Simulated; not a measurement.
## NaFeO2-type RbCmSe₂

The computed numbers are results of PBE+U (U_eff = 4 eV on Cm 5f), scalar-relativistic (collinear spin) in a plane-wave PAW code at 420 eV, 6×6×6 k-mesh, Gaussian smearing of 0.05 eV. The datasets are the program's generated set soft_2.

```yaml
crystal:
  lattice:
    - [2.17160, 1.25377, 8.01845]
    - [-2.17160, 1.25377, 8.01845]
    - [0.00000, -2.50755, 8.01845]
  atoms:
    - { symbol: Rb, position: [0.50000, 0.50000, 0.50000] }
    - { symbol: Cm, position: [0.00000, 0.00000, 0.00000] }
    - { symbol: Se, position: [0.26692, 0.26692, 0.26692] }
    - { symbol: Se, position: [0.73308, 0.73308, 0.73308] }
```

This is a trial structure made by placing the elements on a prototype's sites, so it needn't be the stable form.

The geometry is fixed. Moments are started on Cm in several ways. q is the propagation vector of an order in a doubled cell, in units of this cell's reciprocal vectors; doubled cells take an equivalent mesh or are counted from a ferromagnetic run in the same cell, unless said otherwise. Energies count from the first row, the state in which the cell was relaxed.

The starts:
- ferromagnetic
- no spin polarisation
- antiparallel, q = (0, 0, 1/2)
- antiparallel, q = (0, 1/2, 1/2)
- antiparallel, q = (1/2, 1/2, 1/2)

Which start ends lowest?

None is resolved: all magnetic starts end within 0.4 meV/atom of each other.

| start | largest typed moment (μB) | ΔE (meV/atom) | gap on the mesh (eV) | P (GPa) | final spin moments (μB) |
| --- | --- | --- | --- | --- | --- |
| ferromagnetic | 7.51* | 0.0 | 1.55 | 0.0 | Cm 6.83 |
| no spin polarisation | 0.00 | 1708.4 | metal | -0.7 | none |
| antiparallel, q = (0, 0, 1/2) | 7.00* | -0.4 | 1.97 | 0.0 | Cm 6.83, -6.83 |
| antiparallel, q = (0, 1/2, 1/2) | 7.00* | -0.4 | 1.97 | 0.0 | Cm 6.83, -6.83 |
| antiparallel, q = (1/2, 1/2, 1/2) | 7.00* | 0.0 | 1.71 | 0.0 | Cm 6.83, -6.83 |

A star marks runs that didn't start from the typed moments alone: they went on from the state of an earlier run.

The row without spin polarisation prices the pairing of the open shell's electrons, in one of several fillings that the shell can take under U, not a magnetic ordering energy.

Only orders that fit these small cells were tried, so the real crystal's order may be another.

Hund's first rule gives Cm³⁺ with 7 f electrons 7 unpaired spins, a spin moment of 7 μB; the run has 6.83 μB on Cm (atomic spheres) and 7.09 f electrons on orthogonalised orbitals. The moment is close to the ion's, so in this run the shell is localised and nearly fully polarised.

These numbers lack spin–orbit coupling. Site moments are of spin, integrated over atomic spheres.

A lower state of the open shells can't be excluded.

Run times: 7 of the runs behind this (inputs of 4 to 8 atoms) took 19 s to 1.8 min of wall time each (median 43 s), on 2 threads (processor not recorded). Among them: PBE+U fixed-volume relaxation (4 atoms), 39 s; PBE+U single point (5 runs, 4 to 8 atoms), 19 s to 1.8 min each. This isn't a like-for-like benchmark. The program was a development build.
